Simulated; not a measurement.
A starting guess for MgAl$_{3}$N$_{3}$O:

```xyz
8
Lattice="5.0588 0.0000 0.0000 0.0000 3.1547 0.0000 0.0000 0.0000 5.4641" Properties=species:S:1:pos:R:3 pbc="T T T"
Mg     2.5258     0.0000     1.8214
Al     5.0552     1.5773     0.9107
O      4.4553     0.0000     1.8214
N      1.9259     1.5773     0.9107
Al     2.5258     1.5773     4.5534
Al     5.0552     0.0000     3.6427
N      4.4553     1.5773     4.5534
N      1.9259     0.0000     3.6427
```

What pressure and largest force component does DFT-PBEsol with PAW potentials find here?

-1.3 GPa and 2.10 eV/Å.

Cell and atoms are relaxed under the start's symmetry. What changes?

The volume grows by 0.3 % and the energy changes by -70 meV/atom; space group Pm. Structure at the end of this first relaxation, on a coarse k-mesh:
```xyz
8
Lattice="5.0449 0.0000 -0.0052 0.0000 3.1542 0.0000 -0.0057 0.0000 5.4960" Properties=species:S:1:pos:R:3 pbc="T T T"
Mg     2.4692     0.0000     1.8340
Al     5.1186     1.5771     0.8422
O      4.5650     0.0000     1.8326
N      1.8700     1.5771     0.8287
Al     2.4503     1.5771     4.5902
Al     5.0780     0.0000     3.7203
N      4.3963     1.5771     4.5623
N      1.8779     0.0000     3.7445
```

The start of the workflow was typed in or built on a structure type; neither database checked (COD, Materials Project) lists it. Whether it is the stable phase at ambient conditions was not checked. The cell was relaxed with PBEsol under the symmetry of its start; whether a distortion lowers the energy is not shown.

Potentials: the earlier of the program's two PAW sets. The files were generated under PBE; for other functionals the program regenerates the frozen cores, and for LDA and PBEsol the local potential too.
